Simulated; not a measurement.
TeW (CsCl type, Pm-3m) at seven volumes, PBEsol (plane waves, PAW), scaled uniformly. One row is withheld.

| V (Å³/atom) | P (GPa) |
|---|---|
| 16.359 | 22.62 |
| 16.899 | 13.72 |
| 17.438 | 6.26 |
| 17.977 | 0.00 |
| 18.517 | -5.29 |
| 19.056 | ? |
| 19.595 | -13.57 |

### Question
Fit the shown pressures and predict the withheld one.

### Answer
Third-order Birch–Murnaghan: P = (3/2)B₀(x^(7/2) − x^(5/2))[1 + (3/4)(B′ − 4)(x − 1)] with x = (V₀/V)^(2/3). Least squares on the six rows gives V₀ = 17.976 Å³/atom, B₀ = 192.3 GPa, B′ = 4.67. At V = 19.056, x = 0.9619 and P = -9.79 GPa. The run itself gave -9.78 GPa.

A made-up cell: these elements were put on the sites of a structure type; neither database checked (COD, Materials Project) lists it. Whether it is the stable phase at ambient conditions was not checked. Symmetry was held in the PBEsol relaxation; its stability against distortions is not shown here. No spin polarisation was allowed. Spin–orbit coupling is left out wherever it is not named.

Potentials: the earlier of the program's two PAW sets. The files were generated under PBE; for other functionals the program regenerates the frozen cores, and for LDA and PBEsol the local potential too.
